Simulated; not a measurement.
A starting guess for Si$_{2}$Os:

```yaml
crystal:
  lattice:
    - [0.00000, 4.01600, 4.15367]
    - [2.33175, 0.00000, 4.15367]
    - [2.33175, 4.01600, 0.00000]
  atoms:
    - { symbol: Si, position: [0.66350, 0.33650, 0.66350] }
    - { symbol: Si, position: [0.33650, 0.66350, 0.33650] }
    - { symbol: Si, position: [0.58650, 0.91350, 0.58650] }
    - { symbol: Si, position: [0.91350, 0.58650, 0.91350] }
    - { symbol: Os, position: [0.00000, 0.00000, 0.00000] }
    - { symbol: Os, position: [0.25000, 0.25000, 0.25000] }
```

Question: What pressure and largest force component does the unnamed program at the PBEsol level (PAW) find here?

Answer: 4.8 GPa and 0.08 eV/Å.

Question: Cell and atoms are relaxed under the start's symmetry. What changes?

Answer: The volume grows by 1.8 % and the energy changes by -186 meV/atom; space group Fddd. Structure at the end of this first relaxation, on a coarse k-mesh:
```yaml
crystal:
  lattice:
    - [0.00000, 3.83476, 4.76906]
    - [2.16444, 0.00000, 4.76906]
    - [2.16444, 3.83476, 0.00000]
  atoms:
    - { symbol: Si, position: [0.66902, 0.33098, 0.66902] }
    - { symbol: Si, position: [0.33098, 0.66902, 0.33098] }
    - { symbol: Si, position: [0.58098, 0.91902, 0.58098] }
    - { symbol: Si, position: [0.91902, 0.58098, 0.91902] }
    - { symbol: Os, position: [0.00000, 0.00000, 0.00000] }
    - { symbol: Os, position: [0.25000, 0.25000, 0.25000] }
```

The cell is a constructed one: a structure type filled with these elements; neither database checked (COD, Materials Project) lists it. Its standing as an ambient phase is unchecked. The cell was relaxed with PBEsol under the symmetry of its start; its stability against distortions is not shown here. No spin polarisation was allowed. Spin–orbit coupling is left out wherever it is not named.

Potentials: the later of the program's two PAW sets.
